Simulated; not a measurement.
With plane-wave PAW PBEsol, ScAg₃ in the Cu3Au type structure (Pm-3m) relaxes to a = 4.158 Å. Ag has 12 nearest neighbours from 2.94 Å (cuboctahedral). Its formation energy from the elements is -109 meV/atom, with no fitted shifts.

Electronic character: metallic (no gap). Gap from PBEsol with spin–orbit coupling: none (metallic).

The bulk modulus is 100 GPa. The highest mode at Γ lies at 190 cm⁻¹.

The start of the workflow was typed in or built on a structure type; neither database checked (COD, Materials Project) lists it. Its standing as an ambient phase is unchecked. Symmetry was held in the PBEsol relaxation; of distortions, only those at the zone centre were tested. No spin polarisation was allowed. As this level gives no gap, phonon frequencies hold no LO–TO term and depend on the k-mesh and smearing (Fermi–Dirac, 0.1 eV here). The references are the lowest solids computed at this level, not always the standard phases. Spin–orbit coupling is left out wherever it is not named.

Potentials: the earlier of the program's two PAW sets. The files were generated under PBE; for other functionals the program regenerates the frozen cores, and for LDA and PBEsol the local potential too.
